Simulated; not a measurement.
Ca3PN:
```xyz
5
Lattice="4.6993 0.0000 0.0000 0.0000 4.6993 0.0000 0.0000 0.0000 4.6993" Properties=species:S:1:pos:R:3 pbc="T T T"
Ca     2.3496     0.0000     2.3496
Ca     0.0000     2.3496     2.3496
Ca     2.3496     2.3496     0.0000
P      0.0000     0.0000     0.0000
N      2.3496     2.3496     2.3496
```

Relaxed with r²SCAN. Independent-particle spectrum: no excitons, no local fields, no scissors shift; 0.1 eV broadening; ε₁ of the summed bands alone.

Problem. Tabulate the dielectric function from plane-wave PAW r²SCAN.

Solution. 

```tsv
E (eV)	ε₁ xx	ε₂ xx
0.0	7.44	0.00
0.5	7.58	0.00
1.0	8.13	0.01
1.5	8.70	0.81
2.0	9.82	1.06
2.5	10.90	4.32
3.0	9.16	6.40
3.5	7.97	8.09
4.0	5.62	8.11
4.5	5.80	8.06
5.0	-2.67	15.89
5.5	-3.54	5.01
6.0	-3.19	3.36
6.5	-0.17	3.31
7.0	-1.09	3.16
7.5	-0.21	2.70
8.0	-0.20	2.93
8.5	-0.72	4.14
9.0	-1.52	2.48
9.5	-0.84	1.57
10.0	-0.53	1.24
10.5	-0.34	1.67
11.0	-0.41	1.55
11.5	-0.37	0.85
12.0	-0.09	1.06
```

Problem. From ε at 1.7 eV (xx: 8.92 + 0.91i), find n, k, the normal reflectivity and the absorption coefficient.

Solution. n = 2.99, k = 0.152, R = 25 %, α = 2kE/ħc = 26000 cm⁻¹.

With all bands, ε∞ without local fields is 7.52.

Space group Pm-3m (anti-perovskite). The first step of the workflow began from a Materials Project structure, measured or hypothetical; the Crystallography Open Database files this formula in space group No. 221, but the cells were not matched. Whether it is the stable phase at ambient conditions was not checked. The cell was relaxed with r²SCAN under the symmetry of its start; whether a distortion lowers the energy is not shown.

Potentials: the later of the program's two PAW sets.
